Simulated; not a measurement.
LuPd₃ (Cu3Au type, Pm-3m) at seven volumes, plane-wave PAW PBE, scaled uniformly. One row is withheld.

| V (Å³/atom) | P (GPa) |
|---|---|
| 15.553 | 15.94 |
| 16.066 | 9.66 |
| 16.579 | 4.40 |
| 17.092 | 0.00 |
| 17.604 | ? |
| 18.117 | -6.77 |
| 18.630 | -9.34 |

### Question
Fit the shown pressures and predict the withheld one.

### Answer
P = (3/2)B₀(x^(7/2) − x^(5/2))[1 + (3/4)(B′ − 4)(x − 1)] with x = (V₀/V)^(2/3). Least squares on the six rows gives V₀ = 17.092 Å³/atom, B₀ = 134 GPa, B′ = 4.91. At V = 17.604, x = 0.9805 and P = -3.68 GPa. The run itself gave -3.69 GPa.

The workflow started from an entry of the Crystallography Open Database (COD). Whether it is the stable phase at ambient conditions was not checked. The PBE relaxation kept the symmetry of its start; whether a distortion lowers the energy is not shown. No spin polarisation was allowed. Scalar-relativistic: spin–orbit coupling is off unless named, which matters more the heavier the elements.

Potentials: the later of the program's two PAW sets.
